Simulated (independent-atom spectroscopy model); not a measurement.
X-ray fluorescence of Li₄Sm₃Ge₄

Material: Li₄Sm₃Ge₄, density 5.951 g/cm³ (from a cell in the Crystallography Open Database). Calculated with the Sherman equation for a thick sample under monochromatic light: primary fluorescence only, ideal detector. Only a fixed set of main lines is modelled (Kα, Kβ; from Sc Lℓ, Lη, Lα, Lβ1-4,6,15, Lγ1-3; from Gd Mα and Mβ, which are rough), and Siegbahn partners within 80 eV are merged at their weighted mean. Lines under 1 keV or 0.3 % are left out.

Conditions: 8.048 keV photons, incidence 45°, take-off 45° from the surface.

| energy (keV) | assignment | relative intensity | depth (μm) |
| --- | --- | --- | --- |
| 4.993 | Sm Lℓ | 3.5 | 2.1 |
| 5.589 | Sm Lη | 1.4 | 2.4 |
| 5.633 | Sm Lα1,2 | 100.0 | 2.4 |
| 6.196 | Sm Lβ4 | 6.1 | 2.7 |
| 6.206 | Sm Lβ1 | 61.3 | 2.7 |
| 6.317 | Sm Lβ3 | 9.1 | 2.7 |
| 6.370 | Sm Lβ6 | 1.1 | 2.7 |
| 6.587 | Sm Lβ2,15 | 19.5 | 2.8 |
| 7.183 | Sm Lγ1 | 8.9 | 2.2 |
| 7.482 | Sm Lγ2,3 | 2.8 | 2.1 |

The depth is the 1/e sampling depth of each line in this geometry.

No peak is listed for Li, Ge: its lines are not excited, lie outside the range or fall under the cut.
